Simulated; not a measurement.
CaF2:
Space group Pnma (No. 62); a = 5.9034 Å, b = 3.5642 Å, c = 6.9522 Å, α = 90.00°, β = 90.00°, γ = 90.00°

| atom | site | symmetry | x | y | z |
|---|---|---|---|---|---|
| Ca | 4c | .m. | 0.2495 | 0.7500 | 0.3917 |
| F | 4c | .m. | 0.4817 | 0.2500 | 0.1627 |
| F | 4c | .m. | 0.1420 | 0.7500 | 0.0757 |

Relaxed at zero pressure with DFT-PBEsol with PAW potentials.

### Question
The volume is raised by 3 % and shape and atoms relax at that volume. What pressure results, and how do the axes share the change?

### Answer
-2.0 GPa; a 0.8 %, b 1.3 %, c 0.9 %; the energy rises by 2 meV/atom.

### Question
The gap sampled on the k-mesh is 7.71 eV before. And after?

### Answer
7.49 eV.

### Question
Give the new structure.

### Answer

Space group Pnma (No. 62); a = 5.949 Å, b = 3.609 Å, c = 7.017 Å, α = β = γ = 90.00°

| atom | site | symmetry | x | y | z |
|---|---|---|---|---|---|
| Ca | 4c | .m. | 0.2480 | 0.7500 | 0.3956 |
| F | 4c | .m. | 0.4864 | 0.2500 | 0.1594 |
| F | 4c | .m. | 0.1408 | 0.7500 | 0.0784 |

The phase is kept; no other phase was compared at this pressure.

The first step of the workflow began from a Materials Project structure, measured or hypothetical; the Crystallography Open Database copy checked does not list it. It is not the phase usual at ambient conditions (space group No. 225). Symmetry was held in the PBEsol relaxation; its stability against distortions is not shown here.

Potentials: the earlier of the program's two PAW sets. The files were generated under PBE; for other functionals the program regenerates the frozen cores, and for LDA and PBEsol the local potential too.
